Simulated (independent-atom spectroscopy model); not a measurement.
# X-ray reflectivity of Fe / Cr / SiC / Al₂O₃

Simulated: specular X-ray reflectivity by Parratt recursion with Névot-Croce roughness and Henke factors; no beam divergence or background; θ is the grazing angle of incidence, not 2θ. Photon energy 8047.8 eV; layers from the top.

```
layer  density (g/cm³)  thickness (nm)  roughness of its top (nm)
   Fe             7.06            1.61                       0.38
   Cr             6.29            24.2                       0.17
  SiC             2.88            3.46                       0.89
Al₂O₃             3.95       substrate                       0.16
```

```
θ (°)  log₁₀ R
 0.08    -0.02
 0.11    -0.03
 0.14    -0.04
 0.17    -0.06
  0.2    -0.07
 0.23    -0.09
 0.26    -0.11
 0.29    -0.14
 0.32    -0.21
 0.35    -0.37
 0.38    -0.86
 0.41    -1.03
 0.44    -1.04
 0.47    -1.48
  0.5    -1.88
 0.53    -1.56
 0.56    -1.57
 0.59    -1.93
 0.62    -2.48
 0.65    -2.16
 0.68    -1.97
 0.71    -2.11
 0.74    -2.55
 0.77    -2.83
  0.8    -2.49
 0.83    -2.39
 0.86    -2.54
 0.89    -2.91
 0.92    -3.06
 0.95    -2.84
 0.98    -2.77
 1.01    -2.90
 1.04    -3.15
 1.07    -3.24
  1.1    -3.16
 1.13    -3.14
 1.16    -3.23
 1.19    -3.35
 1.22    -3.39
 1.25    -3.41
```

The reflectivity stays below one half from 0.35° on. Away from its ends the grid shows 5 minima deeper than 0.02 in log₁₀ R, and log₁₀ R is -3.4 at 1.25°.
